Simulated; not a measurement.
A plane-wave DFT run (scalar-relativistic PAW potentials unless the input names others): input and command.

```yaml
crystal:
  lattice:
    - [4.5465342838, 0.0, 0.0]
    - [-2.2732671419, 3.9374141889, 0.0]
    - [0.0, 0.0, 5.2827910264]
  atoms:
    - { symbol: Zr, position: [0.3333333333, 0.6666666667, 0.1951295677], spin: 2.0 }
    - { symbol: Zr, position: [0.6666666667, 0.3333333333, 0.8048704323] }
    - { symbol: S, position: [0.0, 0.0, 0.0] }
    - { symbol: S, position: [0.3333333333, 0.6666666667, 0.6990684596] }
    - { symbol: S, position: [0.6666666667, 0.3333333333, 0.3009315404] }
basis:
  ecutwfc: 420
kpoints:
  mp_grid: { grid: [12, 12, 8] }
hamiltonian:
  xc: pbe
scf:
  occupations: { method: gaussian, width: 0.1 }
  max_iter: 100
output:
  forces: true
  eigenvalues: true
  stress: true
```

```bash
dft run input.yaml --threads 1 --pin off --max-ram 2560MiB --backend cpu --events-out ev --progress --plain --runs-dir out
```

Problem. What will the program do with this input?

Solution. The program refuses it, because of a moment without spin polarisation (crystal.atoms[0].spin: not typed → 2.0). Without that key it is accepted.

Abridged log:
```
Error: inconsistent input (magnetization.spin_polarized): false but per-atom `spin:`, `per_species`, `initial_magnetization`, `magnetic_field`, or `spin_locking` is set
```